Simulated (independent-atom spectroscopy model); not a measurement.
## Al₁₂Fe₇: X-ray fluorescence

Material: Al₁₂Fe₇, density 4.626 g/cm³ (from a DFT-relaxed cell). Calculated with the Sherman equation for a thick sample under monochromatic light: primary fluorescence only, ideal detector. Only a fixed set of main lines is modelled (Kα, Kβ; from Sc Lℓ, Lη, Lα, Lβ1-4,6,15, Lγ1-3; from Gd Mα and Mβ, which are rough), and Siegbahn partners within 80 eV are merged at their weighted mean. Lines under 1 keV or 0.3 % are left out.

Input settings:

```yaml
task: "xrf"
elements: ["Al", "Fe"]
counts: [12, 7]
density: 4.626   # g/cm^3
photon_energy: 40.0   # keV
incidence_angle: 45   # deg
take_off_angle: 45   # deg
```

Conditions: 40 keV photons, incidence 45°, take-off 45° from the surface.

| energy (keV) | assignment | relative intensity | depth (μm) |
| --- | --- | --- | --- |
| 6.400 | Fe Kα1,2 | 100.0 | 18 |
| 7.058 | Fe Kβ1,3 | 17.5 | 24 |

The depth is the 1/e sampling depth of each line in this geometry.

No peak is listed for Al: its lines are not excited, lie outside the range or fall under the cut.
